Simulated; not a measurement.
One crystal and one scan (energy against volume) at two levels, PBE (plane waves to 420 eV, PAW, scalar-relativistic) and r2SCAN (plane waves to 500 eV, PAW, scalar-relativistic), each from its own relaxed cell, both on a Γ-centred 7×7×12 k-mesh.

The crystal is hypothetical SnSe2 (rutile); the cell is scaled evenly about its relaxed volume V₀.

Energies are smeared free energies. SnSe2 was placed on the rutile prototype; in this space group it isn't among the measured cells at hand, so it is a hypothetical phase, unless it forms under other conditions; the measured ambient cells at hand have space group No. 164. SnSe2 was relaxed with its symmetry unable to fall. With the shape held, the modulus is that of even scaling; a crystal free to change shape is softer. Both scans cover V/V₀ from 0.840 to 1.160.

```tsv
quantity	run 1	run 2
Lattice constant a (Å)	6.564	6.482
Lattice constant c (Å)	4.025	3.973
Relaxed volume (Å³/atom)	28.90	27.82
Pressure at the smallest volume (GPa)	12.4	14.6
Energy cost of the largest compression (meV/atom)	150	171
Energy cost of the largest expansion (meV/atom)	77	89
Bulk modulus at fixed cell shape B₀ (third-order Birch-Murnaghan fit) (GPa)	45.4	54.0
Pressure for 5 % compression (fit) (GPa)	2.7	3.2
```

Task: Which run is which level?

Result: Run 1 is PBE, run 2 is r2SCAN. PBE gives the higher value for: lattice constant a; lattice constant c; relaxed volume. PBE gives the lower value for: pressure at the smallest volume; energy cost of the largest compression; energy cost of the largest expansion; bulk modulus at fixed cell shape B₀; pressure for 5 % compression. (PBE) At this level the bands of SnSe2 touch or barely overlap. (r2SCAN) At this level the bands of SnSe2 touch or barely overlap.

(A scan under strain: stresses follow from slopes of the energy per volume, elastic moduli from its curvatures.)
